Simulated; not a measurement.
SiGe in space group R-3m (No. 166; Si on 6c, Ge on 6c) at seven volumes, r²SCAN in a plane-wave PAW code, shape and atoms relaxed at each. One row is withheld.

```csv
V (Å³/atom),P (GPa),gap on the k-mesh (eV)
19.412,9.83,0.62
20.052,?,?
20.692,2.76,0.65
21.332,0.00,0.65
21.972,-2.34,0.63
22.612,-4.31,0.60
23.251,-5.98,0.56
```

Problem. Fit the shown pressures and predict the withheld one.

Solution. P = (3/2)B₀(x^(7/2) − x^(5/2))[1 + (3/4)(B′ − 4)(x − 1)] with x = (V₀/V)^(2/3). Least squares on the six rows gives V₀ = 21.332 Å³/atom, B₀ = 84.3 GPa, B′ = 4.49. At V = 20.052, x = 1.0421 and P = 6.00 GPa. The run itself gave 6.01 GPa.

Problem. Do the same for the gap.

Solution. A parabola in y = ln(V/V₀) gives E_g = 0.65 + (-0.4)y + (-7)y² eV; at y = -0.0619 the fit, with its coefficients unrounded, gives 0.64 eV. The run gave 0.64 eV.

The start of the workflow was typed in or built on a structure type; neither database checked (COD, Materials Project) lists it. Whether it is the stable phase at ambient conditions was not checked. The cell was relaxed with r²SCAN under the symmetry of its start; its stability against distortions is not shown here. Scalar-relativistic: spin–orbit coupling is off unless named, which matters more the heavier the elements.

Potentials: the earlier of the program's two PAW sets. The files were generated under PBE; for other functionals the program regenerates the frozen cores, and for LDA and PBEsol the local potential too.
